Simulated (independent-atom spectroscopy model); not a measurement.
Computed as the mass-weighted sum of elemental attenuation coefficients from the Elam tables. Densities come from database cells, mostly DFT-relaxed, and some compounds are hypothetical. Photon energy 150 keV.

Q: Which material comes closest to a target of 0.89 for μ/ρ (cm²/g)?
A. ErNi₃ (10.348 g/cm³)
B. MgFeAs₂O₇ (4.111 g/cm³)
C. CsTi₅Se₈ (5.296 g/cm³)
D. BaNdMnCoO₆ (6.71 g/cm³)
E. K₂TiHF₇ (2.499 g/cm³)
F. HoSb₂ (8.939 g/cm³)

A: F. The values are K₂TiHF₇ 0.1453; MgFeAs₂O₇ 0.2015; CsTi₅Se₈ 0.3098; BaNdMnCoO₆ 0.5696; ErNi₃ 0.7394; HoSb₂ 0.8784.
